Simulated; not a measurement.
K₃BrO:
```xyz
5
Lattice="5.1910 0.0000 0.0000 0.0000 5.1910 0.0000 0.0000 0.0000 5.1910" Properties=species:S:1:pos:R:3 pbc="T T T"
K      0.0000     0.0000     2.5955
K      2.5955     0.0000     0.0000
K      0.0000     2.5955     0.0000
Br     2.5955     2.5955     2.5955
O      0.0000     0.0000     0.0000
```

Relaxed with r²SCAN.

Problem. Give the Bader charges and basin volumes of the independent atoms, DFT-r²SCAN with PAW potentials.

Solution. 

```json
[
 {"atom": "K1", "Bader charge (e)": "+0.80", "Bader volume (Å³)": "22.7"},
 {"atom": "Br4", "Bader charge (e)": "-0.86", "Bader volume (Å³)": "50.4"},
 {"atom": "O5", "Bader charge (e)": "-1.53", "Bader volume (Å³)": "21.4"}
]
```

Space group Pm-3m (anti-perovskite). The first step of the workflow began from a Materials Project structure, measured or hypothetical; the Crystallography Open Database copy checked does not list it. Whether it is the stable phase at ambient conditions was not checked. Symmetry was held in the r²SCAN relaxation; whether a distortion lowers the energy is not shown.

Potentials: the later of the program's two PAW sets.
